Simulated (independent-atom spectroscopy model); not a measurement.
## Data sheet for P₄S₅ from an independent-atom model

Density 2.013 g/cm³ (from a DFT-relaxed cell); formula mass 284 g/mol; mass fractions P 43.6 %, S 56.4 %.

**Neutron scattering length density.** Computed from tabulated neutron scattering lengths and cross sections; absorption goes as the wavelength, and magnetic scattering is left out.

Wavelength 0.5 Å.

* Scattering length density: 1.48 × 10⁻⁶ Å⁻²
* Critical q: 0.00863 Å⁻¹
* Absorption coefficient: 0.00396 cm⁻¹
* Incoherent coefficient: 0.000235 cm⁻¹
* N × coherent cross section (no crystal structure): 0.0781 cm⁻¹
* 1/e length, absorption and incoherent: 2380 mm
* X-ray scattering length density at Cu Kα (rₑNΣf₁, Henke): 17.2 × 10⁻⁶ Å⁻²

**Ion backscattering.** Calculated for a thin film: kinematic factor at the mean atomic weight, Rutherford cross section in the laboratory frame with L'Ecuyer screening, area = atoms × cross section. Energy loss, isotope splitting and nuclear resonances are left out, resolution is ideal, and atoms about as light as the ion give no peak.

Conditions: 2 MeV ⁴He ions, scattering angle 120°.

```
energy (keV)  assignment  relative intensity  kinematic factor  cross section (b/sr)
        1354           P                70.2            0.6770                 0.508
        1372           S               100.0            0.6861                 0.578
```
